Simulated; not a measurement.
Reading a calculation: AcP in the CsCl-type structure

Method: r²SCAN, scalar-relativistic; no spin polarisation; PAW, 600 eV, Γ-centred 10×10×10 mesh, 0.05 eV Gaussian smearing. The datasets are the program's generated set soft_2.

The structure was built from a prototype; whether the compound forms in it isn't claimed.

The relaxed structure (symmetry read at 0.01 Å). It takes space group Pm-3m (No. 221, cubic). The conventional cell has a = 3.779 Å, b = 3.779 Å, c = 3.779 Å, α = 90.00°, β = 90.00°, γ = 90.00°. Around Ac (site symmetry m-3m) lie 8 P at 3.27 Å. P (site symmetry m-3m) has 8 Ac at 3.27 Å as nearest neighbours. (Neighbours are counted to 15 % beyond the shortest distance.)

Results at this level of theory:

* Volume: 26.98 Å³/atom
* Band gap: zero (metallic)
* Density of states at the Fermi level: 0.11 states/(eV·atom)
* Bader charges: Ac 1.77; P -1.77 e
* f electrons (orthogonalised atomic orbitals): Ac 0.58
* Formation energy from the elements (0 K, uncorrected): -1.34 eV/atom
* Bulk modulus (Birch–Murnaghan): 70 GPa
* Pressure derivative B0′: 4.1

Q: Should it be a metal or an insulator?

A: Formal charges Ac³⁺, P³⁻ balance and leave closed shells on every ion, yet the run finds no gap: the anions' valence bands overlap the cations' empty bands by 0.2 eV on the mesh. Semilocal functionals make gaps too small, by up to about 1 eV in such compounds, so the real crystal may have a narrow gap or be a semimetal.

Bader charges against formal ones: Ac +1.77 (+3), P −1.77 (−3). The cations give up 59 % of the formal charge; Bader charges stay under formal ones because the anions' density reaches into the cations' basins, the more so the higher the formal charge and the softer the anion.

Q: How stiff is it, in energy terms?

A: B0·V0 = 70.5 GPa × 26.97 Å³ = 11.86 eV/atom sets the scale: near the minimum ΔE ≈ ½ B0 V0 x², with x = V/V0 − 1, and a pressure of 0.7 GPa squeezes the volume by about 1 %. At the ends of the curve: x = −4.0 % predicts 9.4 meV/atom and the run gives 10.1; x = +7.0 % predicts 29.1 meV/atom and the run gives 26.0. Compression costs more and expansion less than the parabola says, since the crystal stiffens as it shrinks; B0′ measures that.

No spin–orbit coupling, a notable omission for heavy elements.

Timing: 6 of the runs behind this (r2SCAN single point; inputs of 2 atoms) needed 5.1 to 21 s of wall time each (median 5.9 s), on 2 threads of Arm Neoverse V2. Launch command: `dft run input.yaml --threads 2 --pin off --max-ram 3072MiB --backend cpu --events-out ev --progress --plain --runs-dir out`. The hosts were shared, so the times are rough. The program was a development build.
